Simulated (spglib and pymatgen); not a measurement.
## NbO2 in P4₂/mnm

Space group P4₂/mnm (No. 136); a = 4.9773 Å, b = 4.9773 Å, c = 2.9278 Å, α = 90.00°, β = 90.00°, γ = 90.00°

```tsv
atom	site	symmetry	x	y	z
Nb	2a	m.mm	0.0000	0.0000	0.0000
O	4f	m.2m	0.2882	0.2882	0.0000
```

**Question.** Generate every atomic position in the conventional cell.

**Answer.** 6 atoms, in fractional coordinates:

```
atom       x       y       z
----  ------  ------  ------
Nb    0.0000  0.0000  0.0000
Nb    0.5000  0.5000  0.5000
O     0.2118  0.7882  0.5000
O     0.2882  0.2882  0.0000
O     0.7118  0.7118  0.0000
O     0.7882  0.2118  0.5000
```

The structure is the DFT-relaxed one (GGA, GGA+U or r2SCAN) of Materials Project entry mp-2533. By spglib and pymatgen, symprec 0.01 Å.
